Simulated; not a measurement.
In HSE06 in a plane-wave PAW code, K2PdF6 in the trigonal phase (P-3m1; K on 2d, Pd on 1a, F on 6i) relaxes to a = 5.783 Å, c = 4.740 Å. Pd has 6 nearest neighbours from 1.90 Å (octahedral).

It is gapped at this level: 4.56 eV (smallest direct gap 4.56 eV). The valence maximum lies at H and the conduction minimum at L (3 equivalent valleys).

The bulk modulus is 22.9 GPa. Bader charges are K +0.92, Pd +1.94, F -0.63 e.

The workflow started from a Materials Project entry (that database holds measured and hypothetical structures alike); the Crystallography Open Database files this formula in space group No. 164, but the cells were not matched. Its standing as an ambient phase is unchecked. The cell was relaxed with HSE06 under the symmetry of its start; its stability against distortions is not shown here. The run is not spin-polarised. The hybrid was solved on a coarse mesh, the path and, where they were found, the r²SCAN edge points; its band edges are the extreme levels among these. Spin–orbit coupling is left out wherever it is not named.

Potentials: the later of the program's two PAW sets.
